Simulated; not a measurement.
CdS (rock salt), relaxed with HSE06 (plane waves, PAW): a = 5.4535 Å, b = 5.4535 Å, c = 5.4535 Å, α = 90.00°, β = 90.00°, γ = 90.00°.

| Property | Value |
|---|---|
| gap (eV) | 1.23 |
| B₀ by P(V) fit (GPa) | 80.8 |

### Question
The same phase is relaxed and computed with r²SCAN in the same code. What are the cell and these values now?

### Answer
a = b = c = 5.453 Å, α = β = γ = 90.00°.

- gap (eV) = 0.75
- B₀ by P(V) fit (GPa) = 82.3

Not the usual ambient phase: CdS, rock salt. All cells were relaxed under the symmetry of their starts (and spin orders); stability against distortions was not tested throughout. Scalar-relativistic: spin–orbit coupling is off unless named, which matters more the heavier the elements.

Potentials: the later of the program's two PAW sets.

The program is a plane-wave DFT code.
